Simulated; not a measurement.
# LiGdSn: relaxation

Run with:

```bash
dft run input.yaml --threads 2 --pin off --max-ram 4096MiB --backend cpu --events-out ev --progress --plain --runs-dir out
```

Input:

```yaml
crystal:
  lattice:
    - [2.49330071, 4.31852022, 0.0]
    - [-2.49330071, 4.31852022, 0.0]
    - [0.0, 0.0, 11.07333718]
  atoms:
    - { symbol: Gd, position: [0.0, 0.0, 0.3334] }
    - { symbol: Gd, position: [0.0, 0.0, 0.6666] }
    - { symbol: Gd, position: [0.0, 0.0, 0.0] }
    - { symbol: Li, position: [0.3333, 0.3334, 0.196] }
    - { symbol: Li, position: [0.3334, 0.3333, 0.804] }
    - { symbol: Li, position: [0.6667, 0.6666, 0.5] }
    - { symbol: Sn, position: [0.6667, 0.6666, 0.1544] }
    - { symbol: Sn, position: [0.6666, 0.6667, 0.8456] }
    - { symbol: Sn, position: [0.3333, 0.3334, 0.5] }
kpoints:
  mp_grid: { grid: [6, 6, 2], shift: [0, 0, 0] }
magnetization:
  spin_polarized: true
scf:
  occupations: { method: fermi_dirac }
  lower_state_search: "off"
hamiltonian:
  pseudopotentials: { kind: paw }
  xc: pbe
basis:
  ecutwfc: 420
  fft_grid_basis: typed
relax:
  max_steps: 40
  cell: { p_target: 5.0 }
output:
  forces: true
  stress: true
  eigenvalues: true
  populations: true
  elf: true
  write_potential: true
  volumetric_format: npy
  dos:
    e_range: [-12, 8]
    de: 0.05
    projected: { site_lists: { Gd: [Gd], Li: [Li], Sn: [Sn] } }
  bader: false
checkpoint:
  read: saved_state
```

Origin of the cell: a known structure type with other elements, at an estimated volume, so it need not be a known compound.

The smearing width isn't typed, so it takes its default of 0.1 eV.

The saved state is a converged single point of the same cell, with its larger moments on Gd1 up, Gd2 up, Gd3 up.

Steps («new basis» is an SCF on plane waves selected anew at the same cell):

| step | ΔH (meV/atom) | max force component (eV/Å) | P (GPa) | volume (Å³) | SCF iterations | step was |
| --- | --- | --- | --- | --- | --- | --- |
| 1 | 0.0 | 0.267 | -3.61 | 238.46 | 13 | accepted |
| 2 | -137.9 | 0.300 | 2.74 | 205.52 | 14 | accepted |
| 3 | -146.0 | 0.076 | 6.01 | 195.19 | 12 | accepted |
| 4 | -146.8 | 0.061 | 5.28 | 197.37 | 13 | accepted |
| 5 | -147.2 | 0.007 | 5.02 | 198.10 | 11 | accepted |
| 6 | -146.6 | 0.007 | 5.01 | 198.10 | 10 | new basis |

Step 1, with forces in eV/Å:

```xyz
9
Lattice="2.493 4.319 0.000 -2.493 4.319 0.000 0.000 0.000 11.073" Properties=species:S:1:pos:R:3:forces:R:3 pbc="T T T" step=1
Gd    0.000    0.000    3.692    0.000    0.000    0.013
Gd    0.000    0.000    7.381    0.000    0.000   -0.013
Gd    0.000    0.000    0.000    0.000    0.000    0.000
Li    0.000    2.879    2.170    0.001   -0.001   -0.090
Li    0.000    2.879    8.903   -0.001   -0.001    0.090
Li    0.000    5.758    5.537   -0.001    0.001    0.000
Sn    0.000    5.758    1.710   -0.001    0.001    0.267
Sn    0.000    5.758    9.364    0.001    0.001   -0.267
Sn    0.000    2.879    5.537    0.001   -0.001    0.000
```

Step 2, with forces in eV/Å:

```xyz
9
Lattice="2.372 4.108 0.000 -2.372 4.108 0.000 0.000 0.000 10.547" Properties=species:S:1:pos:R:3:forces:R:3 pbc="T T T" step=2
Gd    0.000    0.000    3.523    0.000    0.000   -0.082
Gd    0.000    0.000    7.024    0.000    0.000    0.082
Gd    0.000    0.000    0.000    0.000    0.000    0.000
Li    0.000    2.739    2.053    0.000    0.000   -0.060
Li    0.000    2.739    8.494    0.000    0.000    0.060
Li    0.000    5.477    5.274    0.000    0.000    0.000
Sn    0.000    5.477    1.676    0.000    0.000    0.300
Sn    0.000    5.477    8.871    0.000    0.000   -0.300
Sn    0.000    2.739    5.273    0.000    0.000    0.000
```

Step 3, with forces in eV/Å:

```xyz
9
Lattice="2.334 4.043 0.000 -2.334 4.043 0.000 0.000 0.000 10.340" Properties=species:S:1:pos:R:3:forces:R:3 pbc="T T T" step=3
Gd    0.000    0.000    3.453    0.000    0.000    0.022
Gd    0.000    0.000    6.887    0.000    0.000   -0.023
Gd    0.000    0.000    0.000    0.000    0.000    0.000
Li    0.000    2.695    1.983    0.000    0.000   -0.007
Li    0.000    2.695    8.357    0.000    0.000    0.007
Li    0.000    5.391    5.170    0.000    0.000    0.000
Sn    0.000    5.391    1.741    0.000    0.000   -0.076
Sn    0.000    5.391    8.600    0.000    0.000    0.076
Sn    0.000    2.695    5.170    0.000    0.000    0.000
```

Step 4, with forces in eV/Å:

```xyz
9
Lattice="2.337 4.048 0.000 -2.337 4.048 0.000 0.000 0.000 10.433" Properties=species:S:1:pos:R:3:forces:R:3 pbc="T T T" step=4
Gd    0.000    0.000    3.485    0.000    0.000   -0.005
Gd    0.000    0.000    6.947    0.000    0.000    0.001
Gd    0.000    0.000    0.002    0.000    0.000    0.002
Li    0.000    2.698    1.967    0.000    0.000    0.030
Li    0.000    2.698    8.490    0.000    0.000   -0.056
Li    0.000    5.397    5.191    0.000    0.000    0.021
Sn    0.000    5.397    1.754    0.000    0.000   -0.049
Sn    0.000    5.397    8.678    0.000    0.000    0.061
Sn    0.000    2.698    5.218    0.000    0.000   -0.005
```

Step 6, with forces in eV/Å:

```xyz
9
Lattice="2.340 4.053 0.000 -2.340 4.053 0.000 0.000 0.000 10.444" Properties=species:S:1:pos:R:3:forces:R:3 pbc="T T T" step=6
Gd    0.000    0.000    3.488    0.000    0.000    0.007
Gd    0.000    0.000    6.956    0.000    0.000   -0.001
Gd    0.000    0.000    0.001    0.000    0.000   -0.007
Li    0.000    2.702    1.994    0.000    0.000    0.001
Li    0.000    2.702    8.451    0.000    0.000   -0.001
Li    0.000    5.404    5.218    0.000    0.000    0.003
Sn    0.000    5.404    1.744    0.000    0.000    0.000
Sn    0.000    5.404    8.701    0.000    0.000    0.003
Sn    0.000    2.702    5.224    0.000    0.000   -0.004
```

- Enthalpy lowered by: 146.6 meV/atom
- Volume change: -16.93 %
- Final pressure: 5.01 GPa
- Relaxation steps listed: 6
- Site moments at the end (small spheres, which read low): Gd1 +7.1, Gd2 +7.1, Gd3 +7.1 μB
- Total moment: 21.87 μB

Caveats: f shells without a U or exact exchange are poorly placed; no spin-orbit coupling, though heavy elements are present; the k mesh is coarse if the cell is a metal.

The run took 13 min on 2 threads of Arm Neoverse V1, with other jobs on the host, peak memory 1.2 GiB, from a saved density.
